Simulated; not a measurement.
An unnamed-code run. Input:

Unnamed-code input:
```yaml
crystal:
  lattice:
    - [-2.1142650328, 2.1142650328, 4.9978113488]
    - [2.1142650328, -2.1142650328, 4.9978113488]
    - [2.1142650328, 2.1142650328, -4.9978113488]
  atoms:
    - { symbol: La, position: [0.0, 0.0, 0.0] }
    - { symbol: Si, position: [0.6414975951, 0.6414975951, 0.0] }
    - { symbol: Si, position: [0.3585024049, 0.3585024049, 0.0] }
    - { symbol: Ru, position: [0.25, 0.75, 0.5] }
    - { symbol: Ru, position: [0.75, 0.25, 0.5] }
kpoints:
  mp_grid: { grid: [14, 14, 14] }
hamiltonian:
  xc: r2scan
  pseudopotentials: { kind: paw }
scf:
  occupations: { method: gaussian, width: 0.05 }
relax:
  f_tol: 0.01
  max_steps: 60
  cell: { stress_tol: 0.015 }
output: { eigenvalues: true }
```

Output (shortened):

```
Relaxation: its limit of steps is 60 (relax.max_steps)
Pseudopotentials: kind: paw
Pseudopotential: La, paw, valence charge 11
Pseudopotential: Si, paw, valence charge 4
Pseudopotential: Ru, paw, valence charge 16
Functional definition: r2SCAN
Crystal: 5 atoms, lattice volume = 89.363 Å³
Basis set: ecut = 500 eV, 2275 PW (Γ), exchange–correlation on 180×180×180 points (64 copies of the dense FFT grid, shifted against one another)
Bands: 31, of which v1, the nominal top of the filled ones, is band 26 counted from 1 (25 counted from 0)
Symmetry: 16 space group operations
Space group: I4/mmm (ITA 139), of the structure as read, at distance tolerance 4.5e-5 Å
k-points: 244 of 2744
PAW frozen core: La, regenerated for the run's functional
PAW frozen core: Si, regenerated for the run's functional
PAW frozen core: Ru, regenerated for the run's functional
Initial wavefunctions: pseudopotential atomic-orbital guess
Eigensolver: davidson
Functional: x = r2scan, c = r2scan; τ floored in thin density (d = 2e-4 eV/Å³)
all-band conjugate gradients solve this SCF's bands
SCF 1 converged in 9 iterations: F = -19328.940640 eV  dr2 = 1.29e-8
relax step   1: F+E_penalty+E_count = -19328.94064019 eV  Δ(F+E_penalty+E_count) = +0.000e0 eV  max|allowed force component| = 2.317e-2 eV/Å  Δτ_max = 0.0000 Å  P = -0.034 GPa  Ω = 89.363 Å³  (9 SCF iters, dr2 threshold 1.00e-7 eV, accepted)
density extrapolation: transplant  |δρ|_rms = 5.002e-2 e/Å³  SAD shift = 6.813e-4 e/Å³
Crystal: 5 atoms, lattice volume = 89.417 Å³
Initial density: handed on by an earlier stage of this run
Initial wavefunctions: those handed on with the density
SCF 2 converged in 5 iterations: F = -19328.940680 eV  dr2 = 2.27e-8
relax step   2: F+E_penalty+E_count = -19328.94067991 eV  Δ(F+E_penalty+E_count) = -3.972e-5 eV  max|allowed force component| = 6.875e-3 eV/Å  Δτ_max = 0.0021 Å  P = -0.047 GPa  Ω = 89.417 Å³  energy of the carried Pulay correction = -1.728e-5 eV  (5 SCF …
density extrapolation: transplant  |δρ|_rms = 5.001e-2 e/Å³  SAD shift = 6.216e-4 e/Å³
Crystal: 5 atoms, lattice volume = 89.374 Å³
SCF 3 converged in 4 iterations: F = -19328.940693 eV  dr2 = 9.39e-9
relax step   3: F+E_penalty+E_count = -19328.94069300 eV  Δ(F+E_penalty+E_count) = -1.309e-5 eV  max|allowed force component| = 4.518e-3 eV/Å  Δτ_max = 0.0007 Å  P = +0.073 GPa  Ω = 89.374 Å³  energy of the carried Pulay correction = -3.301e-6 eV  (4 SCF …
density extrapolation: transplant  |δρ|_rms = 5.003e-2 e/Å³  SAD shift = 3.942e-4 e/Å³
Crystal: 5 atoms, lattice volume = 89.408 Å³
SCF 4 converged in 7 iterations: F = -19328.940692 eV  dr2 = 1.71e-12
relax step   4: F+E_penalty+E_count = -19328.94069153 eV  Δ(F+E_penalty+E_count) = -1.162e-5 eV  max|allowed force component| = 4.768e-4 eV/Å  Δτ_max = 0.0005 Å  P = -0.002 GPa  Ω = 89.408 Å³  energy of the carried Pulay correction = -1.424e-5 eV  (7 SCF iters, accepted)
Crystal: 5 atoms, lattice volume = 89.408 Å³
Initial wavefunctions: pseudopotential atomic-orbital guess (no wavefunctions were taken with the density)
SCF 5 converged in 4 iterations: F = -19328.940707 eV  dr2 = 8.59e-13
relax step   5: F+E_penalty+E_count = -19328.94070689 eV  Δ(F+E_penalty+E_count) = -1.536e-5 eV  max|allowed force component| = 4.762e-4 eV/Å  Δτ_max = 0.0000 Å  P = -0.002 GPa  Ω = 89.408 Å³  stress off target by 4.08e-3 GPa  SCF on the basis re-selected at …
SCF converged after 4 iterations
Stability not checked: this state was not tested for a lower state beside it, because too few of the mixer's solves of this state at the end of the SCF gave a …
Free energy (F): -19328.940707 eV
Harris-Foulkes:  -19328.940707 eV  (|F-HF|=7.28e-12)
Internal energy: -19328.938498 eV  (E = F + TS)
E sigma→0 (E₀):  -19328.939603 eV
Entropy (-TS):   -0.002208 eV (-0.442 meV/atom)
Fermi energy:    14.660871 eV
--- Per-component energies (eV) ---
  E_band       = -333.577732
  E_kinetic    = 1311.952131
  E_local      = -4587.786020  (includes V_loc(G=0)·N_el)
  E_nonlocal   = 831.033940
  E_hartree    = 1694.151717
  E_xc         = -607.868306
  E_vxc        = -800.283465  (∫ρ·V_xc dr)
  E_paw        = -13436.047386  (= ΣΔE_a)
  E_vpaw       = -527.165701  (= ΣTr[D̂ρ^β])
  E_aug_tail   = 0.000216  (compensation charges beyond the density's cutoff)
  E_vtau       = 50.367700  (kinetic-family band-sum trace: ∫τ·v_τ [+ j·A + Jᵃ·Aᵃ] dr)
  E_ewald      = -4533.668526
  E_core_change = -0.706265  (= ΣΔE_core)
  E_smearing   = -0.002208  (= −TS)
  E_closure    = 0.000000  (closes the sum)
  Σ components = -19328.940707   (vs F -19328.940707, Δ=0.00e0)
--- Forces (eV/Å), atoms counted from 1 ---
  atom   1  La     0.00000000     0.00000000     0.00000000
  atom   2  Si     0.00000000     0.00000000     0.00047622
  atom   3  Si     0.00000000     0.00000000    -0.00047622
  atom   4  Ru     0.00000000     0.00000000     0.00000000
  atom   5  Ru     0.00000000     0.00000000     0.00000000
  max |Σ_I F_I| component: 2.43e-17 eV/Å
--- Stress (GPa, compression-positive) ---
       -0.004077       0.000000       0.000000
        0.000000      -0.004077       0.000000
        0.000000       0.000000       0.002853
  P = ⅓ Tr σ = -0.0018 GPa (-0.018 kbar)
  The stress holds the Pulay correction. Without it, at fixed plane waves, as pw.x and ABINIT print it: P = -0.0529 GPa
  The stress includes an estimate of the error left by incomplete SCF convergence (largest component 0.0000 GPa).
--- Band table (eV; the first three rows and the last of 244) ---
  k-point 0: bands = ["-59.6132", "-59.5778", "-29.0416", "-29.0416", "-28.8397", "-28.8397", "-28.7813", "-28.7320", "-18.7380", "-2.0632", "-2.0354", "-2.0354", "4.2832", "6.7655", "9.0733", "10.7654", "10.7654", "10.7708", "12.5828", "12.5828", "12.7828", …
  k-point 1: bands = ["-59.6123", "-59.5787", "-29.0431", "-29.0307", "-28.8514", "-28.8386", "-28.7800", "-28.7331", "-18.7360", "-2.0603", "-2.0584", "-2.0478", "4.3922", "6.8009", "9.1695", "10.5269", "10.8294", "10.9681", "12.1649", "12.3665", "13.2197", …
  k-point 2: bands = ["-59.6098", "-59.5811", "-29.0474", "-29.0000", "-28.8841", "-28.8357", "-28.7764", "-28.7364", "-18.7305", "-2.1170", "-2.0823", "-2.0525", "4.6919", "6.8995", "9.3825", "10.2767", "11.0115", "11.1896", "11.7644", "11.7660", "13.3304", …
  k-point 243: bands = ["-59.6132", "-59.5778", "-29.0416", "-29.0416", "-28.8397", "-28.8397", "-28.7825", "-28.7317", "-18.7317", "-2.1908", "-2.0230", "-2.0230", "5.5330", "5.5986", "9.3950", "10.4580", "10.4580", "10.8190", "11.6580", "12.1648", …
  band table: 31 of 31 bands, residual norms ≤ 1.0e-3 eV
--- Relaxed structure (4 steps of the walk, 3 accepted, 1 SCFs on fresh bases) ---
  F+E_penalty+E_count = -19328.94070689 eV   max|allowed force component| = 4.762e-4 eV/Å   (the final SCF, on the basis selected at the relaxed cell)
to start a new deck from the relaxed geometry:
  cell:  # Å, volume = 89.4077 Å³
    - [-2.114112136607403, 2.114112136607403, 5.001026138559404]
    - [2.114112136607403, -2.114112136607403, 5.001026138559404]
    - [2.114112136607403, 2.114112136607403, -5.001026138559404]
  atoms:
    - { symbol: La, position: [0.0, 0.0, 0.0] }
    - { symbol: Si, position: [0.6417583265126698, 0.6417583265126698, 0.0] }
    - { symbol: Si, position: [0.35824167348733016, 0.35824167348733016, 0.0] }
    - { symbol: Ru, position: [0.25000000000000006, 0.75, 0.5] }
    - { symbol: Ru, position: [0.75, 0.25000000000000006, 0.5] }
```

Cost: around 9 core-minutes (rough) on shared cores.

The first step of the workflow began from a Materials Project structure, measured or hypothetical; the Crystallography Open Database files this formula in space group No. 139, but the cells were not matched. Whether it is the stable phase at ambient conditions was not checked. The r²SCAN relaxation kept the symmetry of its start; whether a distortion lowers the energy is not shown. No spin polarisation was allowed. Spin–orbit coupling is left out wherever it is not named.

Potentials: the later of the program's two PAW sets.

The unnamed code is a plane-wave DFT program.
